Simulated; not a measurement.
InP:
```cif
data_In4P4
_chemical_formula_sum 'In4 P4'
_space_group_name_H-M_alt 'F-43m'
_space_group_IT_number 216
_space_group_name_Hall 'F -4 2 3'
_cell_length_a 5.87868
_cell_length_b 5.87868
_cell_length_c 5.87868
_cell_angle_alpha 90.000
_cell_angle_beta 90.000
_cell_angle_gamma 90.000
loop_
_atom_site_label
_atom_site_type_symbol
_atom_site_symmetry_multiplicity
_atom_site_Wyckoff_symbol
_atom_site_fract_x
_atom_site_fract_y
_atom_site_fract_z
_atom_site_occupancy
In1 In 4 a 0.00000 0.00000 0.00000 1
P1 P 4 c 0.25000 0.25000 0.25000 1
```
(The calculation used a cell of 2 atoms; values per cell refer to that cell.)

Relaxed with PBEsol.

Q: Which orbitals make up the states near the band edges in plane-wave PAW PBEsol?

A: Top 1 eV of the valence band: P 3p 80 %, In 5p 16 %. Bottom 1 eV of the conduction band: In 5s 37 %, P 3s 27 %, P 3p 21 %, In 5p 12 %. Projections are on Löwdin-orthogonalised atomic valence shells; empty p or d shells of many metals are not among them.

Q: Tabulate the density of states.

A: States/eV per cell of 2 atoms, in 0.25 eV bins, energy from the valence-band maximum.

```tsv
E (eV)	total	P 3p	In 5p	In 5s
-7.85	0.00	0.00	0.00	0.00
-7.60	0.00	0.00	0.00	0.00
-7.35	0.00	0.00	0.00	0.00
-7.10	0.00	0.00	0.00	0.00
-6.85	0.00	0.00	0.00	0.00
-6.60	0.00	0.00	0.00	0.00
-6.35	0.00	0.00	0.00	0.00
-6.10	0.00	0.00	0.00	0.00
-5.85	0.01	0.01	0.00	0.01
-5.60	2.39	1.11	0.16	1.04
-5.35	1.59	0.73	0.14	0.62
-5.10	0.87	0.40	0.08	0.31
-4.85	0.61	0.28	0.06	0.20
-4.60	0.48	0.22	0.04	0.15
-4.35	0.38	0.18	0.03	0.11
-4.10	0.31	0.15	0.03	0.09
-3.85	0.26	0.13	0.02	0.07
-3.60	0.21	0.10	0.02	0.05
-3.35	0.45	0.25	0.11	0.05
-3.10	1.46	0.86	0.48	0.06
-2.85	1.31	0.79	0.40	0.07
-2.60	1.30	0.81	0.38	0.06
-2.35	1.71	1.11	0.48	0.06
-2.10	1.80	1.21	0.48	0.05
-1.85	1.74	1.20	0.44	0.04
-1.60	1.68	1.20	0.40	0.04
-1.35	1.65	1.21	0.36	0.03
-1.10	1.59	1.22	0.32	0.02
-0.85	1.03	0.81	0.18	0.01
-0.60	0.64	0.52	0.10	0.01
-0.35	0.40	0.33	0.05	0.00
-0.10	0.12	0.11	0.01	0.00
0.15	0.00	0.00	0.00	0.00
0.40	0.00	0.00	0.00	0.00
0.65	0.00	0.00	0.00	0.00
0.90	0.00	0.00	0.00	0.00
1.15	0.01	0.00	0.00	0.00
1.40	0.04	0.01	0.00	0.01
1.65	0.21	0.04	0.05	0.07
1.90	0.64	0.10	0.20	0.16
2.15	0.98	0.18	0.32	0.22
2.40	1.48	0.33	0.46	0.34
2.65	2.23	0.55	0.65	0.52
2.90	1.53	0.41	0.41	0.35
3.15	1.21	0.35	0.33	0.26
3.40	1.00	0.30	0.29	0.20
3.65	0.93	0.25	0.33	0.16
3.90	0.92	0.22	0.41	0.12
4.15	1.74	0.42	0.81	0.16
4.40	2.17	0.51	1.04	0.16
4.65	1.31	0.29	0.70	0.08
4.90	1.13	0.22	0.66	0.04
5.15	1.82	0.33	0.97	0.05
5.40	1.94	0.34	0.95	0.06
```

The cell was relaxed with PBEsol under the symmetry of its start. Scalar-relativistic: spin–orbit coupling is off unless named, which matters more the heavier the elements.

Potentials: the earlier of the program's two PAW sets. The files were generated under PBE; for other functionals the program regenerates the frozen cores, and for LDA and PBEsol the local potential too.
